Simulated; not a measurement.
## Relaxation: AlAg

The command:

```bash
dft run input.yaml --threads 2 --pin off --max-ram 3584MiB --backend cpu --events-out ev --progress --plain --runs-dir out
```

Input:

```yaml
crystal:
  lattice:
    - [2.997388, 0.0, 0.0]
    - [-1.498694, 2.595828, 0.0]
    - [-1.498694, 0.865276, 9.027412]
  atoms:
    - { symbol: Al, position: [0.37457, 0.62543, 0.12371] }
    - { symbol: Al, position: [0.62543, 0.37457, 0.87629] }
    - { symbol: Ag, position: [0.8782, 0.1218, 0.6346] }
    - { symbol: Ag, position: [0.1218, 0.8782, 0.3654] }
  symmetry: { tolerance: 0.0003 }
kpoints:
  mp_grid: { grid: [7, 7, 7], shift: [0, 0, 0] }
magnetization:
  spin_polarized: false
scf:
  occupations: { method: fermi_dirac }
  lower_state_search: "off"
hamiltonian:
  pseudopotentials: { kind: paw }
  xc: pbe
basis:
  ecutwfc: 420
  fft_grid_basis: typed
relax:
  max_steps: 40
  cell: { p_target: 20.0 }
  f_tol: 0.03
output:
  forces: true
  stress: true
  eigenvalues: true
  bader: true
  populations: true
  elf: true
  write_potential: true
  volumetric_format: npy
  dos:
    e_range: [-12, 8]
    de: 0.05
    projected: { site_lists: { Ag: [Ag], Al: [Al] } }
checkpoint:
  read: saved_state
```

Origin of the cell: a database entry, scaled a little.

The smearing width isn't typed, so it takes its default of 0.1 eV.

The saved state is a converged single point of the same cell.

Steps («new basis» is an SCF on plane waves selected anew at the same cell):

```csv
step,ΔH (meV/atom),max force component (eV/Å),P (GPa),volume (Å³),SCF iterations,step was
1,0.0,0.275,-2.15,70.24,6,accepted
2,-227.5,0.258,15.05,60.46,8,accepted
3,-235.5,0.048,21.75,58.12,7,accepted
4,-236.2,0.012,19.89,58.72,6,accepted
5,-236.2,0.003,19.99,58.68,4,accepted
6,-235.3,0.003,19.96,58.68,7,new basis
7,-235.3,0.001,20.00,58.67,4,accepted
8,-235.3,0.001,20.00,58.67,5,new basis
```

Before:

Space group R-3m (No. 166); the run's cell has a = 2.997 Å, b = 2.997 Å, c = 9.192 Å, α = 80.62°, β = 99.38°, γ = 120.00°. Shortest distances: Ag–Al 2.78 Å, Al–Al 2.83 Å, Ag–Ag 2.98 Å.

The relaxed structure.

Space group R-3m (No. 166); the run's cell has a = 2.816 Å, b = 2.816 Å, c = 8.698 Å, α = 80.69°, β = 99.31°, γ = 120.00°. Shortest distances: Al–Al 2.63 Å, Ag–Al 2.65 Å, Ag–Ag 2.82 Å.

```
CELL_PARAMETERS angstrom
2.81576 0.00000 0.00000
-1.40788 2.43852 0.00000
-1.40788 0.81284 8.54479
ATOMIC_POSITIONS crystal
Al 0.37354 0.62646 0.12061
Al 0.62646 0.37354 0.87939
Ag 0.87836 0.12164 0.63507
Ag 0.12164 0.87836 0.36493
```

```yaml
Enthalpy_lowered_by: 235.3 meV/atom
Volume_change: -16.47 %
Final_pressure: 20.00 GPa
Relaxation_steps_listed: 8
```

Caveats: the k mesh is coarse if the cell is a metal; the relaxation held the start's symmetry, so the end may be a saddle point.

Time: 36 s on 2 threads of Arm Neoverse V1, with other jobs on the host, peak memory 0.39 GiB, from a saved density.
